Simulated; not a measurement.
Problem. Name crystals whose computed values (r²SCAN in a plane-wave PAW code) fall in these windows: gap (eV) 3.7 to 4.8; HSE06 gap (eV) 4.6 to 6.0; electron conductivity mass (mₑ) 0.90 to 1.2.

Solution. 

```
crystal                                  gap (eV)  HSE06 gap (eV)  electron conductivity mass (mₑ)
---------------------------------------  --------  --------------  -------------------------------
ZrO2, Pbca (Zr on 8c, O on 8c, O on 8c)      4.37            5.44                              1.0
```
Others may fit too.

Not the usual ambient phase: ZrO2, Pbca (Zr on 8c, O on 8c, O on 8c). The cell was relaxed under the symmetry of its start. Rows with no word on spin ran without spin polarisation. Spin–orbit coupling is left out wherever it is not named.

Potentials: the later of the program's two PAW sets.
